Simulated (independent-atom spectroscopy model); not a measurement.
## X-ray reflectivity of WO₃ / Al₂O₃ / SiC

Calculated: specular X-ray reflectivity by Parratt recursion with Névot-Croce roughness and Henke factors; no beam divergence or background; θ is the grazing angle of incidence, not 2θ. Photon energy 8047.8 eV; layers from the top.

```
layer  density (g/cm³)  thickness (nm)  roughness of its top (nm)
  WO₃             6.69            5.33                        0.5
Al₂O₃             3.41            3.07                       0.93
  SiC             3.21       substrate                       0.89
```

(θ (°), log₁₀ R): (0.100, -0.02), (0.150, -0.03), (0.200, -0.04), (0.250, -0.08), (0.300, -0.48), (0.350, -0.74), (0.400, -0.98), (0.450, -1.21), (0.500, -1.43), (0.550, -1.67), (0.600, -1.90), (0.650, -2.15), (0.700, -2.40), (0.750, -2.64), (0.800, -2.88), (0.850, -3.09), (0.900, -3.24), (0.950, -3.34), (1.000, -3.39), (1.050, -3.43), (1.100, -3.47), (1.150, -3.52), (1.200, -3.58), (1.250, -3.66), (1.300, -3.76), (1.350, -3.87), (1.400, -4.00), (1.450, -4.13), (1.500, -4.26), (1.550, -4.38), (1.600, -4.50), (1.650, -4.60), (1.700, -4.68), (1.750, -4.76), (1.800, -4.83), (1.850, -4.90), (1.900, -4.98), (1.950, -5.05), (2.000, -5.14), (2.050, -5.22)

The reflectivity stays below one half from 0.3° on. Away from its ends the grid shows no minima deeper than 0.02 in log₁₀ R, and log₁₀ R is -5.2 at 2.05°.
